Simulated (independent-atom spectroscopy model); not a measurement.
# Ir: calculated X-ray and electron spectroscopy data

Density 22.42 g/cm³ (nominal value); formula mass 192 g/mol; mass fractions Ir 100.0 %.

**Photoelectron survey.** Simulated without chemical shifts from Dirac-Slater cross sections, dipole angular factors and TPP-2M paths; analyser transmission is flat. The TPP-2M gap parameter is set to 0, which shortens the paths if the solid is an insulator. At this photon energy non-dipole terms are ignored and TPP-2M is extrapolated. Listed are full shells bound by more than 14 eV, with kinetic energy above 150 eV and area above 1 % of the strongest (a doublet is listed only if both partners pass the cuts on binding and kinetic energy, and then whole if its stronger partner passes 1 %); Auger lines and the 2s levels of N, O and F are left out, and shallow levels are bands in real solids.

Conditions: photon energy 9251.7 eV, 90° between source and analyser.

| binding energy (eV) | assignment | relative intensity |
| --- | --- | --- |
| 48.0 | Ir 5p3/2 | 4.8 |
| 60.8 | Ir 4f7/2 | 1.2 |
| 63.0 | Ir 5p1/2 | 2.9 |
| 63.8 | Ir 4f5/2 | 1.0 |
| 95.2 | Ir 5s | 3.3 |
| 296.3 | Ir 4d5/2 | 15.4 |
| 311.9 | Ir 4d3/2 | 12.1 |
| 495.8 | Ir 4p3/2 | 28.5 |
| 577.8 | Ir 4p1/2 | 16.5 |
| 691.1 | Ir 4s | 15.7 |
| 2040.0 | Ir 3d5/2 | 64.9 |
| 2116.0 | Ir 3d3/2 | 50.1 |
| 2551.0 | Ir 3p3/2 | 100.0 |
| 2909.0 | Ir 3p1/2 | 54.2 |
| 3174.0 | Ir 3s | 44.1 |

**X-ray optical constants.** Computed refractive index n = 1 − δ + iβ (Henke tables, independent atoms, no near-edge structure). The attenuation length counts photoabsorption alone, and no critical angle is given where β exceeds 0.3 δ.

| hν (eV) | δ | β | attenuation length (μm) | critical angle (°) |
| --- | --- | --- | --- | --- |
| 73.9 | 1.509e-01 | 1.132e-01 | 0.0118 | – |
| 91.84 | 9.503e-02 | 4.429e-02 | 0.0243 | – |
| 188 | 1.449e-02 | 1.762e-02 | 0.0298 | – |
| 277 | 1.012e-02 | 1.368e-02 | 0.0260 | – |
| 524.9 | 5.786e-03 | 5.054e-03 | 0.0372 | – |
| 676.8 | 4.329e-03 | 2.828e-03 | 0.0516 | – |
| 2984.3 | 3.482e-04 | 1.567e-04 | 0.211 | – |
| 6403.8 | 8.674e-05 | 1.151e-05 | 1.34 | 0.755 |
| 6930.3 | 7.386e-05 | 8.684e-06 | 1.64 | 0.696 |
| 27500 | 4.907e-06 | 2.425e-07 | 14.8 | 0.179 |

The total electron density is 5.41 per Å³.
